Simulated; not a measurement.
### Question
HfB2 in space group P6/mmm (No. 191; Hf on 1a, B on 2d) is relaxed with DFT-PBE with PAW potentials. What lattice parameters of the conventional cell result?

### Answer
a = 3.145 Å, c = 3.487 Å.

### Question
Is it a metal or does it have a gap at this level?

### Answer
No gap at this level.

The cell was relaxed with PBE under the symmetry of its start. No spin polarisation was allowed. Spin–orbit coupling is left out wherever it is not named.

Potentials: the later of the program's two PAW sets.
